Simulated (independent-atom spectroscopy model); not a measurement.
# Angle-resolved photoemission from 6.3 nm La on GaAs

Simulated: angle-resolved photoelectron peak ratio of a uniform film on a substrate, with effective attenuation lengths from TPP-2M inelastic mean free paths (nominal band gaps) corrected for elastic scattering by the single-scattering albedo, Dirac-Hartree-Slater cross sections, magic-angle geometry in the dipole approximation. Angles are from the surface normal. Film La (5.5 g/cm³) on GaAs (5.32 g/cm³), photon energy 9251.7 eV, peaks La 2p3/2 (film) and As 2s (substrate).

Attenuation lengths: 5.40 nm for the film peak in the film, 10.2 nm for the substrate peak in the film and 11.0 nm in the substrate.

The ratio is R = R∞·[1 − exp(−d/(L_f cos θ))]/exp(−d/(L_s cos θ)), with L_f and L_s the first two lengths and R∞ = 4.194 the ratio of the bulk signals, which holds the third.

```
emission angle (°)  film/substrate ratio
                 0                  5.35
                10                  5.44
                20                  5.75
                30                  6.33
                40                  7.34
                45                  8.11
                50                  9.16
                55                  10.7
```
